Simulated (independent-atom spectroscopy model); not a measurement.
Line intensities are computed for a thin foil, without absorption or detector efficiency. Only a fixed set of main lines is modelled (Kα, Kβ; from Sc Lℓ, Lη, Lα, Lβ1-4,6,15, Lγ1-3; from Gd Mα and Mβ, which are rough), and Siegbahn partners within 80 eV are merged at their weighted mean. Lines under 0.5 % are left out. Conditions: 80 keV beam, spectrum up to 20 keV.

Problem. Every element of the compound shows at least one peak. Which elements are present, and in what ratio?

```
energy (keV)  relative intensity
       0.348                 6.4
       0.353                 3.1
       0.396                 7.0
       0.400                 3.6
       0.468                 1.9
       0.525               100.0
       4.089                58.7
       4.453                 2.1
       4.460                 7.5
       4.929                0.62
       5.031                52.1
       5.489                22.7
       5.497                 3.4
       5.593                 5.2
       5.851                 8.5
       6.327                 3.8
       6.610                 2.0
```

In this model the signal per atom, relative to the largest, is 1.00 for the peak at 4.089, 0.568 for the peak at 0.525, 0.887 for the peak at 5.031.

Solution. PrScO₃. Assignments: 0.348 Sc Lℓ, 0.353 Sc Lη, 0.396 Sc Lα1,2, 0.400 Sc Lβ1, 0.468 Sc Lβ3,4, 0.525 O Kα1,2, 4.089 Sc Kα1,2, 4.453 Pr Lℓ, 4.460 Sc Kβ1,3, 4.929 Pr Lη, 5.031 Pr Lα1,2, 5.489 Pr Lβ1, 5.497 Pr Lβ4, 5.593 Pr Lβ3, 5.851 Pr Lβ2,15, 6.327 Pr Lγ1, 6.610 Pr Lγ2,3. Intensity over signal per atom gives Sc 58.7/1.00 ≈ 59, O 100.0/0.568 ≈ 180, Pr 52.1/0.887 ≈ 59, in the ratio 1 : 3 : 1.
